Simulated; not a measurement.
# Electric field gradients in Li2V2O5F2

The cell is a computed structure from the Materials Project (it need not be an observed phase), atoms as given.

Space group P-1 (No. 2); a = 5.6365, b = 5.9897, c = 10.1319 Å, α = 75.53°, β = 89.00°, γ = 68.13°.

| site | Wyckoff | site symmetry | x | y | z |
| --- | --- | --- | --- | --- | --- |
| Li1 | 2i | 1 | 0.0765 | 0.1893 | 0.6050 |
| Li2 | 2i | 1 | 0.8828 | 0.2685 | 0.9156 |
| V5 | 2i | 1 | 0.3997 | 0.2426 | 0.9061 |
| V6 | 2i | 1 | 0.4692 | 0.3934 | 0.3947 |
| O9 | 2i | 1 | 0.2961 | 0.9704 | 0.9949 |
| O10 | 2i | 1 | 0.2326 | 0.2959 | 0.4318 |
| O11 | 2i | 1 | 0.5671 | 0.3801 | 0.7758 |
| O12 | 2i | 1 | 0.6927 | 0.3053 | 0.5385 |
| O13 | 2i | 1 | 0.2573 | 0.4581 | 0.9861 |
| F19 | 2i | 1 | 0.1263 | 0.2974 | 0.7738 |
| F20 | 2i | 1 | 0.6875 | 0.1406 | 0.3209 |

One atom of each set is listed.

Computed with an electronic-structure code: DFT, r2SCAN, plane waves and PAW, scalar-relativistic, 500 eV cutoff, Γ-centred 4×4×2 k-points, Fermi–Dirac smearing 0.02 eV.

Conventions: |V_zz| ≥ |V_yy| ≥ |V_xx|, η = (V_xx − V_yy)/V_zz, C_Q = eQV_zz/h. ν_Q = 3|C_Q|/[2I(2I − 1)].

⁶Li: I = 1, Q = -0.8080 mb; ⁵¹V: I = 7/2, Q = -52.00 mb; ¹⁷O: I = 5/2, Q = -25.58 mb. Quadrupole moments are those of Pyykkö's year-2017 table.

```csv
site,atoms,first shell,C_Q (MHz),η,ν_Q (MHz)
Li1,2,"2 F at 1.89–2.03 Å, 2 O at 2.02–2.08 Å; also 2 O at 2.85–3.30 Å",0.002,0.80,0.003
Li2,2,"1 F at 1.99 Å, 4 O at 2.03–2.35 Å",0.001,0.84,0.002
V5,2,"4 O at 1.64–1.94 Å, 1 F at 1.94 Å",-4.04,0.41,0.288
V6,2,"4 O at 1.65–1.98 Å, 1 F at 1.87 Å",-5.21,0.26,0.372
O9,2,"2 V at 1.83–1.94 Å, 2 Li at 2.07–2.35 Å",3.13,0.04,0.469
O10,2,"1 V at 1.65 Å, 1 Li at 2.02 Å, angle 135°; also 1 Li at 2.85 Å",1.64,0.27,0.246
O11,2,"2 V at 1.82–1.87 Å, 1 Li at 2.09 Å; also 1 Li at 3.30 Å",-2.98,0.87,0.447
O12,2,"2 V at 1.78–1.98 Å, 1 Li at 2.08 Å",3.47,0.07,0.521
O13,2,"1 V at 1.64 Å, 1 Li at 2.03 Å, angle 174°; also 1 Li at 2.92 Å",-0.863,0.61,0.129
```

F has no stable isotope with a ground-state quadrupole moment in the table, so these sites are left out.

At this cell the r2SCAN pressure is -7 GPa, so with r2SCAN the cell would shrink if it were relaxed. The entry's cell may itself be off. The largest force is 1.9 eV/Å, so the atoms aren't at the calculated equilibrium and relaxing them would move these values. With these PAW files V_zz is typically within 2 to 3 % of all-electron values, but misses above 10 % occur on Li.

Timing: the run behind this (22 atoms in its input) took 2 min of wall time on one thread of Intel Xeon Platinum 8259CL (Skylake/Cascade Lake). The command was `dft run input.yaml --threads 1 --pin off --max-ram 2560MiB --backend cpu --events-out ev --progress --plain --runs-dir out`. The host was shared with other jobs. The program was a development build.
